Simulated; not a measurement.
ZnSnO$_{3}$:
```
ZnSnO3
1.0
    2.63487     1.52124     4.67397
   -2.63487     1.52124     4.67397
    0.00000    -3.04249     4.67397
Zn Sn O
2 2 6
Direct
  0.71642   0.71642   0.71642
  0.21642   0.21642   0.21642
  0.99855   0.99855   0.99855
  0.49855   0.49855   0.49855
  0.39302   0.78574   0.10767
  0.78574   0.10767   0.39302
  0.10767   0.39302   0.78574
  0.60767   0.28574   0.89302
  0.89302   0.60767   0.28574
  0.28574   0.89302   0.60767
```

Tensor components refer to the Cartesian frame of this cell.

Question: Give the proper piezoelectric stress tensor with relaxed ions from r²SCAN (plane waves, PAW).

Answer: In C/m², rows x, y, z, Voigt columns; mesh uncertainty up to 0.00.
```
 0.00   0.00   0.00   0.00   0.46  -0.07
-0.07   0.07   0.00   0.46   0.00   0.00
 0.89   0.89   0.57   0.00   0.00   0.00
```

The elastic tensor of the same run (GPa):

```
 335   157   128   0.9   0.0   0.0
 157   335   128  -0.9   0.0   0.0
 128   128   272   0.0   0.0   0.0
 0.9  -0.9   0.0  78.5   0.0   0.0
 0.0   0.0   0.0   0.0  78.5   0.9
 0.0   0.0   0.0   0.0   0.9  89.2
```

Question: Convert to strain constants d = e·S.

Answer: In pC/N:
```
 0.0   0.0   0.0   0.0   5.9  -0.8
-0.4   0.4   0.0   5.9   0.0   0.0
 1.7   1.7   0.5   0.0   0.0   0.0
```

Space group R3c. Symmetry was held in the r²SCAN relaxation. Signs of piezoelectric constants follow the polarity of the cell as given. Spin–orbit coupling is left out wherever it is not named.

Potentials: the later of the program's two PAW sets.
